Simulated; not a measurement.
CrCuO$_{2}$ (delafossite type, here in C2/m), relaxed and computed with several functionals (plane waves, PAW). The real crystal is rhombohedral (R-3m) at room temperature. Here a collinear antiferromagnetic order, with the two Cr of the centred cell opposed, lowers the symmetry and distorts the cell.

```csv
functional,a (Å),c (Å),V (Å³/atom),gap (eV)
PBEsol,4.927,5.951,10.46,1.16
PBE,5.082,6.000,11.03,1.32
HSE06,5.136,5.932,10.93,3.29
```

Spin orders computed, not proven ground states: CrCuO2, C2/m (Cu on 2a, Cr on 2d, O on 4i) with PBEsol antiferromagnetic; CrCuO2, C2/m (Cu on 2a, Cr on 2d, O on 4i) with PBE antiferromagnetic; CrCuO2, C2/m (Cu on 2a, Cr on 2d, O on 4i) with HSE06 antiferromagnetic. All cells were relaxed under the symmetry of their starts (and spin orders); stability against distortions was not tested throughout. The a and c given are those of the centred cell, which holds the whole magnetic order. No Hubbard U is applied.

Potentials: the later of the program's two PAW sets.

The program is a plane-wave DFT code.
